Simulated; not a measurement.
Relaxed candidate structures of Si2Ni:

A. I4₁/amd, origin choice 1 (No. 141), tI12; a = 4.656 Å, b = 4.656 Å, c = 7.242 Å, α = 90.00°, β = 90.00°, γ = 90.00°; Si 8e (0.000, 0.000, 0.320); Ni 4a (0.000, 0.000, 0.000)

B. P-1 (No. 2), aP12; a = 4.5341 Å, b = 5.3195 Å, c = 7.1631 Å, α = 101.98°, β = 101.75°, γ = 108.39°; Si 2i (0.105, 0.733, 0.139); Si 2i (0.392, 0.176, 0.425); Si 2i (0.569, 0.613, 0.190); Si 2i (0.842, 0.251, 0.222); Ni 2i (0.295, 0.141, 0.059); Ni 2i (0.036, 0.747, 0.457)

C. Pnnm (No. 58), oP6; a = 5.5190 Å, b = 5.5529 Å, c = 2.6030 Å, α = 90.00°, β = 90.00°, γ = 90.00°; Ni 2a (0.000, 0.000, 0.000); Si 4g (0.179, 0.379, 0.000)

D. P3₁21 (No. 152), hP9; a = b = 4.9366 Å, c = 5.5508 Å, α = β = 90.00°, γ = 120.00°; Ni 3a (0.605, 0.605, 0.000); Si 6c (0.223, 0.367, 0.300)

E. I4/mcm (No. 140), tI12; a = b = 5.500 Å, c = 4.831 Å, α = β = γ = 90.00°; Si 8h (0.155, 0.345, 0.000); Ni 4a (0.000, 0.000, 0.250)

F. P6mm (No. 183), hP6; a = b = 4.9398 Å, c = 3.7959 Å, α = β = 90.00°, γ = 120.00°; Ni 2b (0.333, 0.667, 0.682); Si 3c (0.500, 0.500, 0.191); Si 1a (0.000, 0.000, 0.860)

Task: Rank these by energy per atom (lowest first), as PBEsol (plane waves to 420 eV, PAW, scalar-relativistic) gives it.

Result: E (reference), C (+0.03 eV/atom), B (+0.12 eV/atom), A (+0.25 eV/atom), D (+0.28 eV/atom), F (+0.37 eV/atom)

The lowest structure calculated, Fm-3m, cF12, is not among these; it lies 0.11 eV/atom below the lowest of them. Probably no minimum, since a slightly shaken restart fell lower: P3₁21, hP9 (by 0.19 eV/atom, to P1). 1 run with a doubtful electronic state, a coarser numerical grid, an end not at rest or a source that can't be used is left out. Each run could gain symmetry but not lose that of its start, so entries can be saddle points. All of these are generated cells (placed on structure types, drawn at random, substituted or restacked) that were not matched to a known phase here. The real structure of this composition may not be among these. Energies are at zero temperature and pressure, without zero-point motion. No spin polarisation in the result. A magnetic state may lie lower.
